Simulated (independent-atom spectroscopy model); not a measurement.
**X-ray reflectivity of Ir / Fe / Al₂O₃ / WO₃ / Si**

Model calculation of the specular X-ray reflectivity by Parratt recursion with Névot-Croce roughness and Henke factors; no beam divergence or background; θ is the grazing angle of incidence, not 2θ. Photon energy 6930.3 eV; layers from the top.

| layer | density (g/cm³) | thickness (nm) | roughness of its top (nm) |
| --- | --- | --- | --- |
| Ir | 21.58 | 5.07 | 0.63 |
| Fe | 7.57 | 6.67 | 0.42 |
| Al₂O₃ | 3.51 | 12.1 | 0.65 |
| WO₃ | 6.25 | 35.2 | 0.3 |
| Si | 2.33 | substrate | 0.22 |

| θ (°) | log₁₀ R |
| --- | --- |
| 0.07 | -0.01 |
| 0.09 | -0.01 |
| 0.11 | -0.02 |
| 0.13 | -0.02 |
| 0.15 | -0.03 |
| 0.17 | -0.03 |
| 0.19 | -0.03 |
| 0.21 | -0.04 |
| 0.23 | -0.04 |
| 0.25 | -0.04 |
| 0.27 | -0.05 |
| 0.29 | -0.05 |
| 0.31 | -0.06 |
| 0.33 | -0.06 |
| 0.35 | -0.07 |
| 0.37 | -0.10 |
| 0.39 | -0.09 |
| 0.41 | -0.10 |
| 0.43 | -0.11 |
| 0.45 | -0.13 |
| 0.47 | -0.15 |
| 0.49 | -0.17 |
| 0.51 | -0.21 |
| 0.53 | -0.23 |
| 0.55 | -0.24 |
| 0.57 | -0.28 |
| 0.59 | -0.32 |
| 0.61 | -0.34 |
| 0.63 | -0.39 |
| 0.65 | -0.47 |
| 0.67 | -0.49 |
| 0.69 | -0.51 |
| 0.71 | -0.56 |
| 0.73 | -0.60 |
| 0.75 | -0.60 |
| 0.77 | -0.62 |
| 0.79 | -0.70 |
| 0.81 | -0.78 |
| 0.83 | -0.81 |
| 0.85 | -0.87 |

The reflectivity stays below one half from 0.59° on. Away from its ends the grid shows no minima deeper than 0.02 in log₁₀ R, and log₁₀ R is -0.9 at 0.85°.
